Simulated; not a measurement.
A starting guess for LaB₂:

```xyz
3
Lattice="-2.0250 2.0250 3.5750 2.0250 -2.0250 3.5750 2.0250 2.0250 -3.5750" Properties=species:S:1:pos:R:3 pbc="T T T"
La     0.0000     0.0000     0.0000
B      0.0000     0.0000     2.7500
B      0.0000     0.0000     4.4000
```

Task: What pressure and largest force component does DFT-r²SCAN with PAW potentials find here?

Result: -3.7 GPa and 2.09 eV/Å.

Task: Cell and atoms are relaxed under the start's symmetry. What changes?

Result: The volume shrinks by 1.0 % and the energy changes by -49 meV/atom; space group I4/mmm. Structure at the end of this first relaxation, on a coarse k-mesh:
```xyz
3
Lattice="-2.0349 2.0349 3.5045 2.0349 -2.0349 3.5045 2.0349 2.0349 -3.5045" Properties=species:S:1:pos:R:3 pbc="T T T"
La     0.0000     0.0000     0.0000
B      0.0000     0.0000     2.7396
B      0.0000     0.0000     4.2695
```

The start of the workflow was typed in or built on a structure type; neither database checked (COD, Materials Project) lists it. Its standing as an ambient phase is unchecked. The cell was relaxed with r²SCAN under the symmetry of its start; whether a distortion lowers the energy is not shown. Its formation energy is positive at this level, so the cell may be metastable or incomplete. Spin–orbit coupling is left out wherever it is not named.

Potentials: the earlier of the program's two PAW sets. The files were generated under PBE; for other functionals the program regenerates the frozen cores, and for LDA and PBEsol the local potential too.
